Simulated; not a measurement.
**E(M) for NaPt (P-6m2)**

```
CELL_PARAMETERS angstrom
2.85097 0.00000 0.00000
-1.42548 2.46901 0.00000
0.00000 0.00000 4.88983
ATOMIC_POSITIONS crystal
Na 0.66667 0.33333 0.50000
Pt 0.33333 0.66667 0.00000
```

The geometry is a structure from the Materials Project, held fixed and not relaxed.

Functional, mesh and filling: PBE, 15×15×8 k mesh, Fermi–Dirac smearing of 0.08 eV. PAW means the program on its default frozen-core files; LAPW is all-electron LAPW. Site moments are integrated in spheres about the atoms, whose radii differ between the methods. Start moments of the first PAW run (μB): Pt2 0.6.

Each run fixes M = N↑ − N↓ with two Fermi levels; the holding field B = (E_F↑ − E_F↓)/2μB is the slope of the free energy against M over μB. Energies count from each method's free run. The held moment starts spread evenly over Pt2.

The free PAW run: The moments died out: the run ends unmagnetised.

| M (μB/cell) | ΔF PAW (meV/cell) | ΔF LAPW (meV/cell) | B, PAW (T) | largest site moment, PAW (μB) | pressure, PAW (GPa) |
| --- | --- | --- | --- | --- | --- |
| 0.00 | 0.0 | 0.0 | – | 0.00 | -0.7 |
| 0.10 | +4.9 | +4.9 | +1793 | 0.08 | -0.7 |
| 0.20 | +22.5 | – | +4264 | 0.16 | -0.5 |
| 0.35 | ? | – | +6692 | 0.28 | -0.1 |
| 0.50 | +143.8 | – | +10308 | 0.38 | 0.2 |
| 0.75 | +324.7 | +324.0 | +14375 | 0.56 | 1.2 |
| 1.00 | +561.1 | +560.1 | ? | 0.74 | 2.5 |
| 1.40 | +1100.2 | +1098.3 | +26648 | 0.99 | 4.9 |

Q: Fill in "ΔF PAW (meV/cell)" for the row "0.35".

A: +70.5.

Q: What belongs in the row "1.00", column "B, PAW (T)"?

A: +18783.

Q: Check μB·B = dF/dM between M = 0.10 and 0.20 μB with the PAW numbers.

A: ΔF/ΔM = +17.6 meV / 0.10 = +176.3 meV per μB, which is +3046 T with μB = 0.05788 meV/T. The mean of the two holding fields is +3029 T. The slope equals the mean of B over the step, so the two agree where B(M) is nearly straight between its ends, and here they lie within a tenth of each other.

Separate runs put a uniform field on the spins (g = 2):

| field (T) | M PAW (μB/cell) | M LAPW (μB/cell) |
| --- | --- | --- |
| 200 | 0.013 | 0.013 |
| 1000 | 0.061 | 0.061 |
| 3000 | 0.148 | 0.148 |

The runs typed with the search for lower states off end where their start leads. Spin–orbit coupling is left out although heavy atoms are present. The magnetic state is the one that this cell and start allow. It needn't be the compound's measured order, which may need a larger cell or be absent.

Run times: 22 timed runs behind this (inputs of 2 atoms) needed 9.2 s to 3.5 min of wall time each (median 27 s), on one thread of Arm Neoverse V1. Launch command: `dft run input.yaml --threads 1 --pin off --max-ram 3072MiB --backend cpu --events-out ev --progress --plain --runs-dir out`. The hosts were shared, so the times are rough. The program was a development build.
